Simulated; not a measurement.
The relaxed structure here is a generated cell of P: the first start was made by placing the elements on the sites of a structure type, and the end was not matched to a known phase here, so it may be hypothetical. Known forms of P include space group No. 64.

A relaxed structure of P. Space group I4/mmm (No. 139). Level of theory: PBEsol (plane waves to 420 eV, PAW, scalar-relativistic).

```cif
data_P4
_chemical_formula_sum 'P4'
_space_group_name_H-M_alt 'I4/mmm'
_space_group_IT_number 139
_space_group_name_Hall '-I 4 2'
_cell_length_a 3.43727
_cell_length_b 3.43727
_cell_length_c 4.86197
_cell_angle_alpha 90.000
_cell_angle_beta 90.000
_cell_angle_gamma 90.000
loop_
_atom_site_label
_atom_site_type_symbol
_atom_site_symmetry_multiplicity
_atom_site_Wyckoff_symbol
_atom_site_fract_x
_atom_site_fract_y
_atom_site_fract_z
_atom_site_occupancy
P1 P 4 e 0.00000 0.00000 0.26384 1
```
(The calculation used a cell of 2 atoms; values per cell refer to that cell.)

For P, the volume per atom is 14.36 Å³, the band gap is no gap (metallic) and the density of states at the Fermi level is about 0.35 states/eV/atom (0.05 eV Fermi–Dirac broadening, 19×19×19 k-mesh). The shortest distances is P–P 2.30 Å and the k-mesh comes out as 19×19×19.

Band energies at high-symmetry points (eV from the Fermi level; labels of this space group; no spin-orbit coupling), from −5 eV up to 1.2 eV:

| point | energies |
|---|---|
| Γ | -2.49 -2.27 -2.27 -1.60 |
| X | 0.48 |
| P | -0.39 1.13 |
| N | -2.25 -1.73 -1.25 -0.73 1.05 |
| M | 0.64 |
| S | -4.78 -3.56 |
| S0 | -4.78 -3.56 |
| R | 0.37 0.38 |

No spin polarisation in the result.

The run could not lose the symmetry of its start: the end is stationary, and may be a saddle point rather than a minimum.

It was reached from a disturbed copy of a Pm-3m (No. 221) cell (AFLOW prototype A_cP1_221_a (A_h)). The two lie too close in energy for these settings to tell which is lower.
